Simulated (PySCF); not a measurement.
A molecule has these computed properties:

| Quantity | Result |
|---|---|
| orbital gap (B3LYP/def2-TZVP, PySCF; gas phase, geometry B3LYP-D3(BJ)/def2-SVP) | 7.05 eV |
| highest occupied level (PBE/def2-TZVP, PySCF; gas phase, geometry B3LYP-D3(BJ)/def2-SVP) | -6.43 eV |
| mean static polarisability (PBE/def2-TZVP, PySCF; gas phase, geometry B3LYP-D3(BJ)/def2-SVP) | 82.8 bohr³ |
| dipole moment (PBE/def2-TZVP, PySCF; gas phase, geometry B3LYP-D3(BJ)/def2-SVP) | 2.48 D |
| mean static polarisability (B3LYP/def2-TZVP, PySCF; gas phase, geometry B3LYP-D3(BJ)/def2-SVP) | 80.2 bohr³ |
| dipole moment (B3LYP/def2-TZVP, PySCF; gas phase, geometry B3LYP-D3(BJ)/def2-SVP) | 2.53 D |
| orbital gap (PBE/def2-TZVP, PySCF; gas phase, geometry B3LYP-D3(BJ)/def2-SVP) | 5.52 eV |
| highest occupied level (B3LYP/def2-TZVP, PySCF; gas phase, geometry B3LYP-D3(BJ)/def2-SVP) | -7.33 eV |

**Question.** To which candidate do these values belong?
A. C4H8BN (SMILES C=C1CNB1C)
B. C3H3N2 (SMILES C1=C[N]N=C1, multiplicity 2)
C. C3H4N2O (SMILES C1=NCN=CO1)
D. C2H6FISi (SMILES C[Si](C)(F)I)

**Answer.** D, C2H6FISi (SMILES C[Si](C)(F)I). The others differ: C3H4N2O (SMILES C1=NCN=CO1) has dipole moment 1.13 D (PBE/def2-TZVP, PySCF; gas phase, geometry PBE0-D3(BJ)/def2-SVP) and mean static polarisability 49.1 bohr³ (PBE/def2-TZVP, PySCF; gas phase, geometry PBE0-D3(BJ)/def2-SVP); C3H3N2 (SMILES C1=C[N]N=C1, multiplicity 2) has mean static polarisability 45.3 bohr³ (PBE/def2-TZVP, PySCF; gas phase, geometry ωB97X-D3(BJ)/def2-SVP) and dipole moment 1.40 D (PBE/def2-TZVP, PySCF; gas phase, geometry ωB97X-D3(BJ)/def2-SVP); C4H8BN (SMILES C=C1CNB1C) has dipole moment 1.20 D (B3LYP/def2-TZVP, PySCF) and dipole moment 1.27 D (PBE/def2-TZVP, PySCF).
